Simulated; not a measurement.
## Fields on a plane of NaInSe2 (space group R-3m)

```
NaInSe2
1.0
    1.98533     1.14623     6.96547
   -1.98533     1.14623     6.96547
    0.00000    -2.29246     6.96547
Na In Se
1 1 2
Direct
  0.50000   0.50000   0.50000
  0.00000   0.00000   0.00000
  0.74032   0.74032   0.74032
  0.25968   0.25968   0.25968
```

The slice is a (-1 1 0 4) plane (indices of the conventional cell) through the point (0.740, 0.740, 0.740) (fractional), spanned by u = [1 0 -1] and v = [1 -1 1] in vectors of this cell: u (3.97 Å) and v (8.34 Å, at 90° to u). It covers one period; positions are fractions (u, v).

Atoms on it: Na at (0.50, 0.27), 0.1 Å off the plane; In at (0.50, 0.77), 0.1 Å off the plane; Se at (0.00, 0.00); Se at (0.00, 0.54), 0.2 Å off the plane. Other atoms lie within 1 Å of the plane.

All values below come from PBEsol (plane waves to 420 eV, PAW, scalar-relativistic). k mesh 10×10×10. Inside the PAW spheres the values are not all-electron values, and peaks at nuclei hang on which shells count as valence. NaInSe2 was relaxed with its symmetry unable to fall.

```
|8877443322111122334477|
|5544443322222222334444|
|3333333333444433333333|
|2222223355666655332222|
|1111224466777766442211|
|1111224466777766442211|
|2222223355666655332222|
|3333333333444433333333|
|5544443322222222334444|
|7766443322111122334466|
|9977553322111122335577|
|8866443311000011334466|
|5544332211000011223344|
|3333221111000011112233|
|2222111111222211111122|
|1100001133666633110000|
|0000002266888866220000|
|0000002266888866220000|
|1100001133666633110000|
|2222111111222211111122|
|3333221111000011112233|
|5544332211000011223344|
|8877443311000011334477|
|9988553322111122335588|
```
Scale: ten equal steps from -1.52 (start of '0') to 1.66 (end of '9'), in the order '0123456789'. Values: log₁₀ of the valence density in e/Å³. The map has 11 points along u (two characters each, u = 0 at the left) and 24 along v (v = 0 in the bottom row). The scale is logarithmic, as a density can span decades between atoms and voids.

| v \ u | 0.00 | 0.18 | 0.36 | 0.55 | 0.73 | 0.91 |
|---|---|---|---|---|---|---|
| 0.92 | 0.74 | 0.79 | 0.27 | 0.17 | 0.64 | 0.79 |
| 0.83 | 0.49 | 0.29 | 0.23 | 0.10 | 0.19 | 0.46 |
| 0.75 | 0.13 | 0.17 | 0.11 | x | 0.24 | 0.15 |
| 0.67 | 0.73 | 0.62 | 0.20 | 0.25 | 0.27 | 0.73 |
| 0.58 | x | 0.80 | 0.44 | 0.17 | 0.75 | 0.65 |
| 0.50 | x | 0.80 | 0.49 | 0.10 | 0.75 | 0.66 |
| 0.42 | 0.83 | 0.79 | 0.08 | 0.02 | 0.53 | 0.82 |
| 0.33 | 0.41 | 0.07 | 0.42 | 0.62 | 0.02 | 0.34 |
| 0.25 | 0.07 | 0.01 | 0.62 | x | 0.13 | 0.05 |
| 0.17 | 0.75 | 0.50 | 0.02 | 0.17 | 0.06 | 0.72 |
| 0.08 | 0.79 | 0.80 | 0.38 | 0.07 | 0.73 | 0.81 |
| 0.00 | x | 0.77 | 0.51 | 0.13 | 0.75 | x |

Values: electron localisation function (ELF). Points within 0.5 Å of a nucleus are blanked (x), as the pseudised field means little there.
